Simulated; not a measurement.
A run. Input:

Input:
```yaml
crystal:
  lattice:
    - [0.0, 2.42471, 2.42471]
    - [2.42471, 0.0, 2.42471]
    - [2.42471, 2.42471, 0.0]
  atoms:
    - { symbol: Ru, position: [0.0, 0.0, 0.0] }
    - { symbol: Al, position: [0.5, 0.5, 0.5] }
kpoints:
  mp_grid: { grid: [12, 12, 12] }
basis: { xc_grid: 2 }
hamiltonian:
  xc: pbe
  pseudopotentials: { paw: { folder: ./paw }, kind: paw }
scf:
  occupations: { method: gaussian, width: 0.1 }
relax:
  f_tol: 0.02
  max_steps: 150
  cell: {}
output: { eigenvalues: true }
```

Output (shortened):

```
Pseudopotential: Ru, paw, valence charge 16
Pseudopotential: Al, paw, valence charge 3
Functional definition: PBE
Crystal: 2 atoms, lattice volume = 28.511 Å³
Basis set: ecut = 420 eV, 537 PW (Γ), exchange–correlation on 48×48×48 points (8 copies of the dense FFT grid, shifted against one another)
Bands: 14, of which v1, the nominal top of the filled ones, is band 10 counted from 1 (9 counted from 0)
Symmetry: 48 space group operations
Space group: Fm-3m (ITA 225), of the structure as read, at distance tolerance 3.1e-5 Å
k-points: 72 of 1728
SCF iter   1: F=—  HF=-6416.239600 eV  |F-HF|=—  |Δ(HF+E_count)|=         —  Δρ=7.03e-2  dr2=1.71e0  ethr=3.10e-3  ⟨swp⟩=4.9  Hψ=5335  notcnv=0
preconditioner: auto → none
SCF iter   2: F=—  HF=-6415.993874 eV  |F-HF|=—  |Δ(HF+E_count)|=   2.46e-1  Δρ=4.27e-2  dr2=6.54e-1  ethr=3.10e-3  ⟨swp⟩=2.0  Hψ=1871  notcnv=0  defer=5
SCF iter   3: F=—  HF=-6415.841600 eV  |F-HF|=—  |Δ(HF+E_count)|=   1.52e-1  Δρ=4.57e-3  dr2=8.29e-3  ethr=3.10e-3  ⟨swp⟩=2.1  Hψ=1583  notcnv=0  defer=5
SCF iter   4: F=—  HF=-6415.840412 eV  |F-HF|=—  |Δ(HF+E_count)|=   1.19e-3  Δρ=5.19e-4  dr2=4.72e-5  ethr=4.36e-5  ⟨swp⟩=1.3  Hψ=1603  notcnv=0  defer=5
SCF iter   5: F=—  HF=-6415.840407 eV  |F-HF|=—  |Δ(HF+E_count)|=   5.33e-6  Δρ=9.94e-5  dr2=2.29e-6  ethr=2.49e-7  ⟨swp⟩=2.3  Hψ=1367  notcnv=0  defer=5
SCF iter   6: F=-6415.840406 eV  HF=-6415.840406 eV  |F-HF|=1.87e-9  |Δ(HF+E_count)|=   2.28e-7  Δρ=7.57e-6  dr2=3.75e-9  ethr=5.26e-10  ⟨swp⟩=3.6  Hψ=4418  notcnv=0
SCF 1 converged in 6 iterations: F = -6415.840406 eV  dr2 = 3.75e-9
relax step   1: F+E_penalty+E_count = -6415.84040632 eV  Δ(F+E_penalty+E_count) = +0.000e0 eV  max|allowed force component| = 0.0 eV/Å  Δτ_max = 0.0000 Å  P = +13.825 GPa  Ω = 28.511 Å³  (6 SCF iters, dr2 threshold 1.00e-7 eV, accepted)
Crystal: 2 atoms, lattice volume = 30.544 Å³
Basis set: ecut = 420 eV, 609 PW (Γ), exchange–correlation on 48×48×48 points (8 copies of the dense FFT grid, shifted against one another)
iter 1 solved again at ethr=1.61e-5 eV; its pass at ethr=3.10e-3 eV (dr2=3.05e-3 eV) is discarded
SCF iter   1: F=—  HF=-6415.934842 eV  |F-HF|=—  |Δ(HF+E_count)|=         —  Δρ=3.41e-3  dr2=4.04e-3  ethr=1.61e-5  ⟨swp⟩=1.0  Hψ=6353  notcnv=0
preconditioner: auto → none
SCF iter   2: F=—  HF=-6415.933597 eV  |F-HF|=—  |Δ(HF+E_count)|=   1.25e-3  Δρ=1.36e-3  dr2=4.78e-4  ethr=1.61e-5  ⟨swp⟩=2.0  Hψ=1245  notcnv=0
SCF iter   3: F=—  HF=-6415.933353 eV  |F-HF|=—  |Δ(HF+E_count)|=   2.44e-4  Δρ=1.99e-4  dr2=1.28e-5  ethr=2.20e-6  ⟨swp⟩=2.2  Hψ=1274  notcnv=0
SCF iter   4: F=—  HF=-6415.933354 eV  |F-HF|=—  |Δ(HF+E_count)|=   1.01e-6  Δρ=2.54e-5  dr2=6.15e-8  ethr=5.88e-8  ⟨swp⟩=2.1  Hψ=1348  notcnv=0
iter 5 did not close the SCF: its close was put off for the readings that it lacked (scf_convergence_deferred on its scf_iter line)
SCF iter   5: F=-6415.933354 eV  HF=-6415.933354 eV  |F-HF|=3.44e-9  |Δ(HF+E_count)|=   5.24e-8  Δρ=3.25e-6  dr2=4.07e-9  ethr=2.83e-10  ⟨swp⟩=2.2  Hψ=1484  notcnv=0
SCF iter   6: F=-6415.933354 eV  HF=-6415.933354 eV  |F-HF|=2.27e-11  |Δ(HF+E_count)|=  7.80e-10  Δρ=3.10e-7  dr2=3.01e-11  ethr=1.87e-11  ⟨swp⟩=1.7  Hψ=2822  notcnv=0
SCF 2 converged in 6 iterations: F = -6415.933354 eV  dr2 = 3.01e-11
relax step   2: F+E_penalty+E_count = -6415.93335408 eV  Δ(F+E_penalty+E_count) = -9.295e-2 eV  max|allowed force component| = 0.0 eV/Å  Δτ_max = 0.0000 Å  P = +1.740 GPa  Ω = 30.544 Å³  energy of the carried Pulay correction = -1.371e-3 eV  (6 SCF iters, dr2 …
Crystal: 2 atoms, lattice volume = 30.860 Å³
iter 1 solved again at ethr=4.27e-7 eV; its pass at ethr=3.10e-3 eV (dr2=8.12e-5 eV) is discarded
SCF iter   1: F=—  HF=-6415.935093 eV  |F-HF|=—  |Δ(HF+E_count)|=         —  Δρ=5.50e-4  dr2=1.14e-4  ethr=4.27e-7  ⟨swp⟩=2.0  Hψ=6189  notcnv=0
preconditioner: auto → none
SCF iter   2: F=—  HF=-6415.935064 eV  |F-HF|=—  |Δ(HF+E_count)|=   2.86e-5  Δρ=2.08e-4  dr2=1.23e-5  ethr=4.27e-7  ⟨swp⟩=2.3  Hψ=1291  notcnv=0
SCF iter   3: F=—  HF=-6415.935059 eV  |F-HF|=—  |Δ(HF+E_count)|=   5.64e-6  Δρ=3.48e-5  dr2=4.17e-7  ethr=6.46e-8  ⟨swp⟩=2.1  Hψ=1263  notcnv=0
iter 4 did not close the SCF: its close was put off for the readings that it lacked (scf_convergence_deferred on its scf_iter line)
SCF iter   4: F=-6415.935059 eV  HF=-6415.935059 eV  |F-HF|=1.65e-9  |Δ(HF+E_count)|=   1.05e-7  Δρ=4.10e-6  dr2=1.50e-9  ethr=2.20e-9  ⟨swp⟩=2.1  Hψ=1288  notcnv=0
iter 5 did not close the SCF: its close was put off for the readings that it lacked (scf_convergence_deferred on its scf_iter line)
SCF iter   5: F=-6415.935059 eV  HF=-6415.935059 eV  |F-HF|=6.18e-11  |Δ(HF+E_count)|=   1.55e-9  Δρ=5.59e-7  dr2=7.67e-11  ethr=7.88e-12  ⟨swp⟩=2.4  Hψ=1567  notcnv=0
SCF iter   6: F=-6415.935059 eV  HF=-6415.935059 eV  |F-HF|=1.82e-12  |Δ(HF+E_count)|=  1.27e-11  Δρ=2.25e-8  dr2=1.30e-13  ethr=1.00e-12  ⟨swp⟩=1.0  Hψ=2635  notcnv=0
SCF 3 converged in 6 iterations: F = -6415.935059 eV  dr2 = 1.30e-13
relax step   3: F+E_penalty+E_count = -6415.93505861 eV  Δ(F+E_penalty+E_count) = -1.705e-3 eV  max|allowed force component| = 0.0 eV/Å  Δτ_max = 0.0000 Å  P = +0.206 GPa  Ω = 30.860 Å³  energy of the carried Pulay correction = -1.576e-3 eV  (6 SCF iters, dr2 …
Crystal: 2 atoms, lattice volume = 30.904 Å³
iter 1 solved again at ethr=8.99e-9 eV; its pass at ethr=3.10e-3 eV (dr2=1.71e-6 eV) is discarded
SCF iter   1: F=—  HF=-6415.935057 eV  |F-HF|=—  |Δ(HF+E_count)|=         —  Δρ=7.56e-5  dr2=2.18e-6  ethr=8.99e-9  ⟨swp⟩=2.0  Hψ=6058  notcnv=0
preconditioner: auto → none
SCF iter   2: F=—  HF=-6415.935059 eV  |F-HF|=—  |Δ(HF+E_count)|=   2.62e-6  Δρ=2.79e-5  dr2=2.21e-7  ethr=8.99e-9  ⟨swp⟩=2.3  Hψ=1289  notcnv=0
iter 3 did not close the SCF: its close was put off for the readings that it lacked (scf_convergence_deferred on its scf_iter line)
SCF iter   3: F=-6415.935059 eV  HF=-6415.935059 eV  |F-HF|=7.45e-9  |Δ(HF+E_count)|=   1.02e-7  Δρ=4.96e-6  dr2=8.57e-9  ethr=1.16e-9  ⟨swp⟩=2.1  Hψ=1256  notcnv=0
iter 4 did not close the SCF: its close was put off for the readings that it lacked (scf_convergence_deferred on its scf_iter line)
SCF iter   4: F=-6415.935059 eV  HF=-6415.935059 eV  |F-HF|=3.27e-11  |Δ(HF+E_count)|=   2.20e-9  Δρ=5.63e-7  dr2=2.92e-11  ethr=4.51e-11  ⟨swp⟩=2.2  Hψ=1297  notcnv=0
iter 5 did not close the SCF: its close was put off for the readings that it lacked (scf_convergence_deferred on its scf_iter line)
SCF iter   5: F=-6415.935059 eV  HF=-6415.935059 eV  |F-HF|=1.82e-12  |Δ(HF+E_count)|=  3.27e-11  Δρ=8.60e-8  dr2=1.72e-12  ethr=1.00e-12  ⟨swp⟩=1.2  Hψ=1027  notcnv=0
SCF iter   6: F=-6415.935059 eV  HF=-6415.935059 eV  |F-HF|=9.09e-13  |Δ(HF+E_count)|=  1.82e-12  Δρ=5.92e-9  dr2=6.61e-15  ethr=1.00e-12  ⟨swp⟩=1.0  Hψ=2304  notcnv=0
SCF 4 converged in 6 iterations: F = -6415.935059 eV  dr2 = 6.61e-15
relax step   4: F+E_penalty+E_count = -6415.93505906 eV  Δ(F+E_penalty+E_count) = -4.468e-7 eV  max|allowed force component| = 0.0 eV/Å  Δτ_max = 0.0000 Å  P = +0.004 GPa  Ω = 30.904 Å³  energy of the carried Pulay correction = -1.604e-3 eV  (6 SCF iters, dr2 …
Crystal: 2 atoms, lattice volume = 30.904 Å³
iter 1 solved again at ethr=4.83e-8 eV; its pass at ethr=3.10e-3 eV (dr2=9.18e-6 eV) is discarded
SCF iter   1: F=—  HF=-6415.936775 eV  |F-HF|=—  |Δ(HF+E_count)|=         —  Δρ=4.48e-4  dr2=1.94e-6  ethr=4.83e-8  ⟨swp⟩=2.9  Hψ=8059  notcnv=0
preconditioner: auto → none
SCF iter   2: F=—  HF=-6415.936918 eV  |F-HF|=—  |Δ(HF+E_count)|=   1.43e-4  Δρ=2.23e-4  dr2=3.91e-7  ethr=1.02e-8  ⟨swp⟩=2.0  Hψ=1408  notcnv=0
SCF iter   3: F=—  HF=-6415.936964 eV  |F-HF|=—  |Δ(HF+E_count)|=   4.62e-5  Δρ=2.07e-5  dr2=5.85e-9  ethr=2.06e-9  ⟨swp⟩=2.8  Hψ=1387  notcnv=0
SCF iter   4: F=—  HF=-6415.936964 eV  |F-HF|=—  |Δ(HF+E_count)|=   3.91e-7  Δρ=7.25e-7  dr2=1.08e-10  ethr=3.08e-11  ⟨swp⟩=2.0  Hψ=1426  notcnv=0
iter 5 did not close the SCF: its close was put off for the readings that it lacked (scf_convergence_deferred on its scf_iter line)
SCF iter   5: F=-6415.936964 eV  HF=-6415.936964 eV  |F-HF|=9.09e-13  |Δ(HF+E_count)|=  6.91e-11  Δρ=7.27e-8  dr2=4.68e-13  ethr=1.00e-12  ⟨swp⟩=2.0  Hψ=1417  notcnv=0
SCF iter   6: F=-6415.936964 eV  HF=-6415.936964 eV  |F-HF|=9.09e-13  |Δ(HF+E_count)|=    0.00e0  Δρ=8.98e-9  dr2=6.63e-15  ethr=1.00e-12  ⟨swp⟩=3.1  Hψ=3695  notcnv=0
SCF 5 converged in 6 iterations: F = -6415.936964 eV  dr2 = 6.63e-15
relax step   5: F+E_penalty+E_count = -6415.93696443 eV  Δ(F+E_penalty+E_count) = -1.905e-3 eV  max|allowed force component| = 0.0 eV/Å  Δτ_max = 0.0000 Å  P = +0.047 GPa  Ω = 30.904 Å³  stress off target by 4.68e-2 GPa  SCF on the basis re-selected at this …
basis re-selected at this cell: Δ(F+E_penalty+E_count) = -1.905e-3 eV, ΔP = +0.043 GPa vs the last step
the relaxation is at rest under the 48 symmetry operations that the run kept from its start: a minimum is not shown …
SCF converged after 6 iterations
Free energy (F): -6415.936964 eV
Harris-Foulkes:  -6415.936964 eV  (|F-HF|=9.09e-13)
Internal energy: -6415.923111 eV  (E = F + TS)
E sigma→0 (E₀):  -6415.930038 eV
Entropy (-TS):   -0.013853 eV (-6.927 meV/atom)
Fermi energy:    13.620143 eV
--- Per-component energies (eV) ---
  E_band       = -166.588439
  E_kinetic    = 487.179181
  E_local      = -1942.602644  (includes V_loc(G=0)·N_el)
  E_nonlocal   = 429.659529
  E_hartree    = 698.871683
  E_xc         = -207.366963
  E_vxc        = -243.577461  (∫ρ·V_xc dr)
  E_paw        = -3974.408348  (= ΣΔE_a)
  E_vpaw       = -294.991093  (= ΣTr[D̂ρ^β])
  E_aug_tail   = 0.000681  (compensation charges beyond the density's cutoff)
  E_ewald      = -1907.256231
  E_smearing   = -0.013853  (= −TS)
  E_closure    = 0.000000  (closes the sum)
  Σ components = -6415.936964   (vs F -6415.936964, Δ=0.00e0)
  [band-id]    e_kinetic+e_local+e_nonlocal+2·e_hartree+e_vxc+e_vpaw+e_augmentation_tail = -166.588440   (vs E_band -166.588439, Δ=-1.47e-6)
--- Forces (eV/Å), atoms counted from 1 ---
  atom   1  Ru     0.00000000     0.00000000     0.00000000
  atom   2  Al     0.00000000     0.00000000     0.00000000
  max |Σ_I F_I| component: 0.0 eV/Å
--- Stress (GPa, compression-positive) ---
        0.046765       0.000000       0.000000
        0.000000       0.046765       0.000000
        0.000000       0.000000       0.046765
  P = ⅓ Tr σ = 0.0468 GPa (0.468 kbar)
--- Band table (eV; the first three rows and the last of 72) ---
  k-point 0: bands = ["-58.1368", "-28.1957", "-28.1957", "-28.1957", "4.6424", "11.6474", "11.6474", "11.6474", "11.9504", "11.9504", "20.1935", "20.1935", "20.1935", "23.6949"]
  k-point 1: bands = ["-58.1365", "-28.2002", "-28.1964", "-28.1964", "4.7837", "11.5555", "11.6809", "11.6809", "11.9172", "11.9172", "19.7678", "20.3779", "20.3779", "23.6516"]
  k-point 2: bands = ["-58.1357", "-28.2125", "-28.1984", "-28.1984", "5.1998", "11.2993", "11.5601", "11.5601", "12.0649", "12.0649", "18.7132", "20.8632", "20.8632", "23.2844"]
  k-point 71: bands = ["-58.1311", "-28.2395", "-28.2395", "-28.2228", "8.4778", "10.5087", "10.5087", "11.2438", "13.7270", "14.9259", "15.2092", "15.2092", "16.9658", "25.2071"]
--- Relaxed structure (4 steps of the walk, 4 accepted, 1 SCFs on fresh bases) ---
  F+E_penalty+E_count = -6415.93696443 eV   max|allowed force component| = 0.0 eV/Å   (the final SCF, on the basis selected at the relaxed cell)
  cell:  # Å, volume = 30.9035 Å³
    - [0.0, 2.4907262434520723, 2.4907262434520723]
    - [2.4907262434520723, 0.0, 2.4907262434520723]
    - [2.4907262434520723, 2.4907262434520723, 0.0]
  atoms:
    - { symbol: Ru, position: [0.0, 0.0, 0.0] }
    - { symbol: Al, position: [0.5, 0.5, 0.5] }
```

Cost: roughly 9 core-seconds on shared cores.

The start of the workflow was typed in or built on a structure type; neither database checked (COD, Materials Project) lists it. COD files the formula under space group No. 221. That is the CsCl-type structure, RuAl's known phase; the rocksalt cell run here is hypothetical. The PBE relaxation kept the symmetry of its start; its stability against distortions is not shown here. The run is not spin-polarised. Scalar-relativistic: spin–orbit coupling is off unless named, which matters more the heavier the elements.

Potentials: the earlier of the program's two PAW sets.

The program is a plane-wave DFT code.
